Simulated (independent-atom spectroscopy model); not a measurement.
**Angle-resolved photoemission from 6.1 nm TiN on MgO**

Model calculation of the angle-resolved photoelectron peak ratio of a uniform film on a substrate, with effective attenuation lengths from TPP-2M inelastic mean free paths (nominal band gaps) corrected for elastic scattering by the single-scattering albedo, Dirac-Hartree-Slater cross sections, magic-angle geometry in the dipole approximation. Angles are from the surface normal. Film TiN (4.82 g/cm³) on MgO (3.58 g/cm³), photon energy 9251.7 eV, peaks Ti 1s (film) and Mg 1s (substrate).

Attenuation lengths: 5.88 nm for the film peak in the film, 10.1 nm for the substrate peak in the film and 12.8 nm in the substrate.

The ratio is R = R∞·[1 − exp(−d/(L_f cos θ))]/exp(−d/(L_s cos θ)), with L_f and L_s the first two lengths and R∞ = 4.034 the ratio of the bulk signals, which holds the third.

```
emission angle (°)  film/substrate ratio
                 0                  4.76
                10                  4.85
                20                  5.13
                30                  5.65
                40                  6.58
                45                  7.29
                50                  8.26
                55                  9.66
```
